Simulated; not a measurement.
Ag:
```cif
data_Ag7
_chemical_formula_sum 'Ag7'
_space_group_name_H-M_alt 'P 1'
_space_group_IT_number 1
_cell_length_a 5.26371
_cell_length_b 5.26371
_cell_length_c 5.13853
_cell_angle_alpha 90.000
_cell_angle_beta 90.000
_cell_angle_gamma 120.000
loop_
_space_group_symop_operation_xyz
  'x, y, z'
loop_
_atom_site_label
_atom_site_type_symbol
_atom_site_fract_x
_atom_site_fract_y
_atom_site_fract_z
_atom_site_occupancy
Ag1 Ag 0.00000 0.00000 0.25297 1
Ag2 Ag 0.00000 0.00000 0.74703 1
Ag3 Ag 0.33333 0.66667 0.50000 1
Ag4 Ag 0.66667 0.33333 0.50000 1
Ag5 Ag 0.00000 0.50000 0.00000 1
Ag6 Ag 0.50000 0.00000 0.00000 1
Ag7 Ag 0.50000 0.50000 0.00000 1
```

Relaxed with PBEsol.

Task: Which orbitals make up the states near the Fermi level in PBEsol (plane waves, PAW)?

Result: Within 0.5 eV of the Fermi level: Ag 5s 58 %, Ag 4d 18 %, outside the projected shells 24 %. Projections are on Löwdin-orthogonalised atomic valence shells; empty p or d shells of many metals are not among them.

Task: Tabulate the density of states.

Result: States/eV per cell of 7 atoms, in 0.25 eV bins, energy from the Fermi level.

| E (eV) | total | Ag 4d | Ag 5s | Ag 4p |
|---|---|---|---|---|
| -7.85 | 0.13 | 0.02 | 0.11 | 0.00 |
| -7.60 | 0.46 | 0.08 | 0.36 | 0.00 |
| -7.35 | 0.84 | 0.24 | 0.58 | 0.00 |
| -7.10 | 1.37 | 0.59 | 0.74 | 0.01 |
| -6.85 | 2.63 | 1.59 | 1.00 | 0.01 |
| -6.60 | 4.90 | 3.43 | 1.42 | 0.02 |
| -6.35 | 10.63 | 9.18 | 1.39 | 0.02 |
| -6.10 | 12.59 | 11.09 | 1.43 | 0.02 |
| -5.85 | 13.67 | 11.67 | 1.91 | 0.03 |
| -5.60 | 14.31 | 12.79 | 1.41 | 0.03 |
| -5.35 | 18.89 | 17.91 | 0.86 | 0.03 |
| -5.10 | 20.55 | 19.34 | 1.07 | 0.03 |
| -4.85 | 18.78 | 17.43 | 1.16 | 0.03 |
| -4.60 | 18.71 | 17.59 | 0.90 | 0.03 |
| -4.35 | 17.72 | 16.68 | 0.84 | 0.02 |
| -4.10 | 22.80 | 21.66 | 0.84 | 0.02 |
| -3.85 | 23.82 | 23.02 | 0.62 | 0.01 |
| -3.60 | 18.82 | 18.40 | 0.35 | 0.01 |
| -3.35 | 23.82 | 23.43 | 0.31 | 0.01 |
| -3.10 | 29.66 | 29.29 | 0.31 | 0.01 |
| -2.85 | 10.26 | 9.67 | 0.54 | 0.01 |
| -2.60 | 4.92 | 4.27 | 0.60 | 0.01 |
| -2.35 | 2.61 | 1.81 | 0.75 | 0.01 |
| -2.10 | 1.61 | 0.81 | 0.75 | 0.01 |
| -1.85 | 1.49 | 0.64 | 0.77 | 0.01 |
| -1.60 | 1.68 | 0.64 | 0.94 | 0.01 |
| -1.35 | 1.59 | 0.54 | 0.93 | 0.01 |
| -1.10 | 1.66 | 0.50 | 1.01 | 0.01 |
| -0.85 | 1.72 | 0.47 | 1.06 | 0.01 |
| -0.60 | 1.73 | 0.42 | 1.07 | 0.01 |
| -0.35 | 1.82 | 0.39 | 1.11 | 0.01 |
| -0.10 | 1.95 | 0.37 | 1.16 | 0.00 |
| 0.15 | 1.93 | 0.32 | 1.10 | 0.00 |
| 0.40 | 1.98 | 0.28 | 1.05 | 0.00 |
| 0.65 | 2.06 | 0.25 | 1.04 | 0.00 |
| 0.90 | 2.12 | 0.24 | 1.04 | 0.00 |
| 1.15 | 2.41 | 0.23 | 0.99 | 0.00 |
| 1.40 | 2.57 | 0.22 | 0.92 | 0.00 |
| 1.65 | 2.22 | 0.16 | 0.65 | 0.00 |
| 1.90 | 1.67 | 0.11 | 0.42 | 0.00 |
| 2.15 | 1.14 | 0.07 | 0.29 | 0.00 |
| 2.40 | 0.70 | 0.04 | 0.18 | 0.00 |
| 2.65 | 0.70 | 0.04 | 0.22 | 0.00 |
| 2.90 | 1.55 | 0.10 | 0.72 | 0.00 |
| 3.15 | 1.80 | 0.10 | 0.89 | 0.00 |
| 3.40 | 1.97 | 0.10 | 0.84 | 0.00 |
| 3.65 | 2.26 | 0.11 | 0.88 | 0.00 |
| 3.90 | 2.16 | 0.10 | 0.84 | 0.00 |
| 4.15 | 1.87 | 0.08 | 0.70 | 0.00 |
| 4.40 | 1.71 | 0.07 | 0.63 | 0.00 |
| 4.65 | 2.14 | 0.08 | 0.84 | 0.00 |

Space group P6/mmm. The start of the workflow was typed in or built on a structure type; neither database checked (COD, Materials Project) lists it. It is not the phase usual at ambient conditions (space group No. 225). The cell was relaxed with PBEsol under the symmetry of its start. At this level the phase is mechanically unstable. The run is not spin-polarised. Scalar-relativistic: spin–orbit coupling is off unless named, which matters more the heavier the elements.

Potentials: the earlier of the program's two PAW sets. The files were generated under PBE; for other functionals the program regenerates the frozen cores, and for LDA and PBEsol the local potential too.
